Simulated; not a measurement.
LaN (zinc blende), relaxed and computed with several functionals (plane waves, PAW).

```
functional  a (Å)  gap (eV)  ΔH_f (eV/atom)  B₀ by P(V) fit (GPa)  electron conductivity mass (mₑ)
----------  -----  --------  --------------  --------------------  -------------------------------
PBE         5.613      1.17           -1.22                  86.1                             0.40
PBEsol      5.547      1.07           -1.28                  91.8                             0.39
r²SCAN          …         …               …                     …                                …
```

Q: What belongs in the gaps?

A: 
- r²SCAN, a (Å): 5.605
- r²SCAN, gap (eV): 1.51
- r²SCAN, ΔH_f (eV/atom): -1.43
- r²SCAN, B₀ by P(V) fit (GPa): 89.8
- r²SCAN, electron conductivity mass (mₑ): 0.40

Typed or built starts, not in the databases checked: LaN, zinc blende. All cells were relaxed under the symmetry of their starts (and spin orders); stability against distortions was not tested throughout. Scalar-relativistic: spin–orbit coupling is off unless named, which matters more the heavier the elements.

Potentials: the earlier of the program's two PAW sets. The files were generated under PBE; for other functionals the program regenerates the frozen cores, and for LDA and PBEsol the local potential too.

The program is a plane-wave DFT code.

Formation energies count from the lowest solids of the elements computed at the same level, not from gases.
